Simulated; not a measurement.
ZrW₂:
```xyz
6
Lattice="0.0000 3.8271 3.8271 3.8271 0.0000 3.8271 3.8271 3.8271 0.0000" Properties=species:S:1:pos:R:3 pbc="T T T"
Zr     1.9135     1.9135     1.9135
Zr     0.0000     0.0000     0.0000
W      2.8703     4.7839     2.8703
W      4.7839     4.7839     4.7839
W      4.7839     2.8703     2.8703
W      2.8703     2.8703     4.7839
```

Relaxed with PBE. Special points in fractions of this cell's reciprocal vectors: Γ (0.000, 0.000, 0.000); X (0.500, 0.000, 0.500); U (0.625, 0.250, 0.625); K (0.375, 0.375, 0.750); L (0.500, 0.500, 0.500); W (0.500, 0.250, 0.750).

Problem. List the band energies nearest the Fermi level at these points for PBE with spin–orbit coupling (plane waves, PAW).

Solution. In eV from the Fermi level; about four levels below and three above (degenerate sets whole), none deeper than 8.9 eV; points with the same levels are listed once.

```json
[
 {"k": "Γ", "below": "-0.68 -0.68 -0.68 -0.68", "above": "0.10 0.10 0.21 0.21 0.21 0.21"},
 {"k": "X", "below": "-0.28 -0.28 -0.28 -0.28", "above": "1.71 1.71 1.71 1.71"},
 {"k": "U", "below": "-0.56 -0.56 -0.14 -0.14", "above": "0.30 0.30 1.09 1.09"},
 {"k": "L", "below": "-0.95 -0.95 -0.62 -0.62", "above": "1.33 1.33 1.34 1.34"},
 {"k": "W", "below": "-0.21 -0.21 -0.06 -0.06", "above": "0.86 0.86 1.44 1.44"}
]
```

Space group Fd-3m (cubic Laves (MgCu2 type)). The first step of the workflow began from a Materials Project structure, measured or hypothetical; the Crystallography Open Database files this formula in space group No. 227, but the cells were not matched. Whether it is the stable phase at ambient conditions was not checked. The cell was relaxed with PBE under the symmetry of its start; of distortions, only those at the zone centre were tested. The run is not spin-polarised.

Potentials: the later of the program's two PAW sets.
